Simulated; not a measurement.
Be12Mo in space group I4/mmm (No. 139; Mo on 2a, Be on 8f, Be on 8i, Be on 8j) at seven volumes, DFT-PBEsol with PAW potentials, shape and atoms relaxed at each. One row is withheld.

```
V (Å³/atom)  P (GPa)
-----------  -------
7.548              ?
7.797           9.91
8.046           4.62
8.295           0.00
8.544          -4.04
8.792          -7.54
9.041         -10.61
```

### Question
Fit the shown pressures and predict the withheld one.

### Answer
Third-order Birch–Murnaghan: P = (3/2)B₀(x^(7/2) − x^(5/2))[1 + (3/4)(B′ − 4)(x − 1)] with x = (V₀/V)^(2/3). Least squares on the six rows gives V₀ = 8.295 Å³/atom, B₀ = 143.6 GPa, B′ = 3.54. At V = 7.548, x = 1.0649 and P = 16.00 GPa. The run itself gave 15.99 GPa.

The start of the workflow was typed in or built on a structure type, here that of ThMn12, which MoBe12 is known to adopt. The cell was relaxed with PBEsol under the symmetry of its start; its stability against distortions is not shown here. The run is not spin-polarised.

Potentials: the earlier of the program's two PAW sets. The files were generated under PBE; for other functionals the program regenerates the frozen cores, and for LDA and PBEsol the local potential too.
